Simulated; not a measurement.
**A Si vacancy next to Sb started on a Si site in diamond Si, 63 atoms, charge +1**

Level of theory: DFT, PBEsol, PAW, plane waves.

Command:

```sh
dft run in.yaml --threads 4 --pin off --max-ram 42750MiB --runs-dir r --events-out ev --progress --plain --backend cuda --devices 0, --max-vram 37GiB
```

The input less its lattice and atoms:

```yaml
crystal:
  symmetry: { detect: false }
kpoints:
  mp_grid: { grid: [1, 1, 1], shift: [0.25, 0.25, 0.25] }
hamiltonian:
  xc: pbesol
total_charge: 1
scf:
  occupations: { method: fermi_dirac, width: 0.01 }
relax:
  f_tol: 0.03
  max_steps: 80
  escape_saddle: false
  adjacent_minimum: "off"
output:
  forces: true
  eigenvalues: true
  populations: true
  charged_corrections: { epsilon: 11.7 }
```

Start:

```xyz
63
Lattice="10.8656 0.0000 0.0000 0.0000 10.8656 0.0000 0.0000 0.0000 10.8656" Properties=species:S:1:pos:R:3 pbc="T T T"
Si    0.0095    0.0402    0.0047
Si    0.0109   10.8439    5.4448
Si   10.8541    5.4347    0.0387
Si    0.0523    5.4738    5.4247
Si    5.4070    0.0170    0.0240
Si    5.4467   10.8651    5.4431
Si    5.4096    5.4230    0.0152
Si    1.3680    1.3100    1.3587
Si    1.3454    1.3707    6.7319
Si    1.3548    6.8164    1.3477
Si    1.3579    6.7982    6.7910
Si    6.7834    1.3572    1.3358
Si    6.8140    1.3480    6.7849
Si    6.8188    6.7850    1.3021
Si    2.7095    2.6943   10.8402
Si    2.7207    2.7239    5.4257
Si    2.7218    8.1313    0.0070
Si    2.7577    8.1611    5.4510
Si    8.1381    2.7473   10.8573
Si    8.1457    2.7323    5.4202
Si    8.1555    8.1780    0.0305
Si    8.1640    8.1100    5.4536
Si    4.1214    4.0257    1.3609
Si    4.1088    4.0872    6.7801
Si    4.0305    9.4937    1.3649
Si    4.0829    9.5103    6.7554
Si    9.5052    4.0783    1.3670
Si    9.5319    4.0432    6.7892
Si    9.4934    9.4870    1.3717
Si    9.5097    9.5594    6.7862
Si    2.7060   10.8617    2.7520
Si    2.7362   10.8570    8.1468
Si    2.7653    5.4081    2.7130
Si    2.7078    5.4509    8.1582
Si    8.1439   10.8602    2.7178
Si    8.1281   10.8549    8.1668
Si    8.1418    5.4560    2.7356
Si    8.1512    5.4375    8.1401
Si    4.0424    1.3431    4.0783
Si    4.0850    1.3498    9.5176
Si    4.0783    6.7843    4.0579
Si    4.0943    6.7999    9.4924
Si    9.5114    1.3802    4.1204
Si    9.5222    1.3720    9.5204
Si    9.4968    6.7938    4.0536
Si    9.5208    6.8095    9.5283
Si    0.0115    2.7349    2.7536
Si    0.0007    2.7242    8.1499
Si    0.0223    8.1278    2.7168
Si    0.0029    8.1384    8.1515
Si    5.4843    2.7471    2.7233
Si    5.4782    2.7017    8.1534
Si    5.4315    8.1438    2.6949
Si    5.3996    8.1652    8.1744
Si    1.3501    4.0526    4.0242
Si    1.3785    4.0777    9.5077
Si    1.3665    9.5311    4.0439
Si    1.3706    9.5192    9.5198
Si    6.7914    4.0934    4.0720
Si    6.7754    4.0569    9.5555
Si    6.7648    9.4489    4.0729
Si    6.8038    9.4901    9.4807
Sb    6.8067    6.7718    6.7771
```

Steps:

```tsv
step	energy less the first (eV)	largest force component (eV/Å)
start	0.000	2.820
1	-1.326	0.949
2	-1.562	0.596
3	-1.661	0.062
4	-1.666	0.022
```

A structure on the way, about -1.56 eV from the start:

```
Si Sb
1.0
    10.86558    0.00000    0.00000
     0.00000   10.86558    0.00000
     0.00000    0.00000   10.86558
Si Sb
62 1
Direct
  0.00064 0.00074 0.00029
  0.00115 0.00066 0.50228
  0.00030 0.50136 0.00169
  0.00137 0.50063 0.50007
  0.50112 0.00088 0.00099
  0.50082 0.99999 0.50041
  0.50032 0.49972 0.00014
  0.12532 0.12417 0.12496
  0.12630 0.12591 0.62499
  0.12611 0.62573 0.12542
  0.12517 0.62562 0.62525
  0.62618 0.12497 0.12533
  0.62616 0.12488 0.62542
  0.62625 0.62519 0.12388
  0.25048 0.24964 0.99878
  0.25006 0.24961 0.49832
  0.25111 0.74933 0.00011
  0.25475 0.74761 0.50210
  0.74938 0.25152 0.00011
  0.74781 0.25388 0.50167
  0.75132 0.75122 0.00121
  0.75318 0.75261 0.50313
  0.37633 0.37391 0.12402
  0.37605 0.37528 0.61775
  0.37449 0.87337 0.12640
  0.37772 0.87458 0.62552
  0.87404 0.37488 0.12682
  0.87550 0.37688 0.62628
  0.87562 0.87508 0.12642
  0.87723 0.87757 0.62711
  0.25029 0.99927 0.25098
  0.25170 0.99976 0.74927
  0.25044 0.49736 0.24899
  0.25355 0.50193 0.74720
  0.75011 0.99980 0.25127
  0.75067 0.00079 0.75121
  0.74720 0.50228 0.25428
  0.75284 0.50287 0.75271
  0.37493 0.12391 0.37500
  0.37549 0.12570 0.87386
  0.37423 0.61848 0.37345
  0.37753 0.62598 0.87446
  0.87427 0.12657 0.37609
  0.87609 0.12679 0.87576
  0.87504 0.62608 0.37694
  0.87723 0.62676 0.87702
  0.00002 0.25035 0.25114
  0.00045 0.25104 0.74922
  0.00097 0.74898 0.25087
  0.00118 0.75042 0.75094
  0.49997 0.24965 0.24948
  0.50270 0.25329 0.74725
  0.50234 0.74703 0.25298
  0.50296 0.75193 0.75246
  0.12428 0.37442 0.37400
  0.12671 0.37527 0.87402
  0.12618 0.87461 0.37494
  0.12679 0.87568 0.87531
  0.61802 0.37529 0.37534
  0.62623 0.37673 0.87514
  0.62584 0.87380 0.37678
  0.62669 0.87631 0.87621
  0.60521 0.60279 0.60266
```

End:

```xyz
63
Lattice="10.8656 0.0000 0.0000 0.0000 10.8656 0.0000 0.0000 0.0000 10.8656" Properties=species:S:1:pos:R:3 pbc="T T T"
Si    0.0113    0.0056    0.0069
Si    0.0020   10.8644    5.4504
Si    0.0017    5.4487   10.8643
Si    0.0106    5.4349    5.4358
Si    5.4534   10.8640   10.8647
Si    5.4409    0.0057    5.4358
Si    5.4407    5.4346    0.0055
Si    1.3669    1.3619    1.3623
Si    1.3712    1.3646    6.7904
Si    1.3706    6.7890    1.3645
Si    1.3599    6.7984    6.7996
Si    6.7964    1.3645    1.3653
Si    6.8051    1.3538    6.8000
Si    6.8044    6.7981    1.3545
Si    2.7284    2.7238   10.8631
Si    2.7270    2.7216    5.4222
Si    2.7256    8.1466    0.0097
Si    2.7665    8.1152    5.4606
Si    8.1525    2.7205    0.0102
Si    8.1188    2.7629    5.4605
Si    8.1650    8.1603    0.0076
Si    8.1783    8.1731    5.4322
Si    4.0844    4.0759    1.3569
Si    4.1097    4.1018    6.6999
Si    4.0783    9.4942    1.3771
Si    4.0931    9.5154    6.8023
Si    9.4982    4.0738    1.3782
Si    9.5215    4.0861    6.8025
Si    9.5202    9.5137    1.3702
Si    9.5185    9.5131    6.8123
Si    2.7279   10.8623    2.7246
Si    2.7256    0.0094    8.1475
Si    2.7261    5.4194    2.7205
Si    2.7685    5.4581    8.1132
Si    8.1527    0.0092    2.7207
Si    8.1650    0.0068    8.1620
Si    8.1172    5.4589    2.7652
Si    8.1778    5.4302    8.1725
Si    4.0829    1.3561    4.0779
Si    4.0786    1.3764    9.4946
Si    4.1019    6.7064    4.0977
Si    4.0921    6.8006    9.5153
Si    9.4985    1.3762    4.0746
Si    9.5199    1.3692    9.5156
Si    9.5204    6.8013    4.0878
Si    9.5175    6.8100    9.5134
Si    0.0018    2.7228    2.7240
Si    0.0159    2.7190    8.1477
Si    0.0155    8.1455    2.7203
Si    0.0129    8.1593    8.1610
Si    5.4289    2.7203    2.7228
Si    5.4647    2.7620    8.1140
Si    5.4657    8.1140    2.7625
Si    5.4367    8.1713    8.1723
Si    1.3610    4.0770    4.0783
Si    1.3807    4.0742    9.4947
Si    1.3791    9.4948    4.0749
Si    1.3746    9.5144    9.5149
Si    6.7038    4.1031    4.1066
Si    6.8069    4.0865    9.5152
Si    6.8071    9.5155    4.0879
Si    6.8140    9.5130    9.5142
Sb    6.4712    6.4636    6.4643
```

The run converged.

Time: 8.8 s of wall time on one NVIDIA H100 with 4 processor threads, on a host shared with other runs; peak host memory 1.5 GiB.

**Question.** How much energy did the relaxation gain, and which atom moved most?

**Answer.** 1.67 eV in 4 steps, from a start with small random displacements; atom 63 (Sb) moved 0.55 Å, the median atom 0.04 Å (drift of the whole cell removed).
